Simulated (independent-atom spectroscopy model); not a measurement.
**GeP₂O₇: X-ray fluorescence**

Material: GeP₂O₇, density 3.487 g/cm³ (from a DFT-relaxed cell). Simulated primary fluorescence of a thick homogeneous sample (Sherman equation, xraylib cascade cross sections); no secondary enhancement or detector response. Only a fixed set of main lines is modelled (Kα, Kβ; from Sc Lℓ, Lη, Lα, Lβ1-4,6,15, Lγ1-3; from Gd Mα and Mβ, which are rough), and Siegbahn partners within 80 eV are merged at their weighted mean. Lines under 1 keV or 0.3 % are left out.

Conditions: 17.479 keV photons, incidence 90°, take-off 30° from the surface.

| energy (keV) | assignment | relative intensity | depth (μm) |
| --- | --- | --- | --- |
| 9.876 | Ge Kα1,2 | 100.0 | 41 |
| 10.980 | Ge Kβ1,3 | 17.5 | 50 |
| 11.101 | Ge Kβ2 | 0.39 | 51 |

The depth is the 1/e sampling depth of each line in this geometry.

No peak is listed for P, O: its lines are not excited, lie outside the range or fall under the cut.
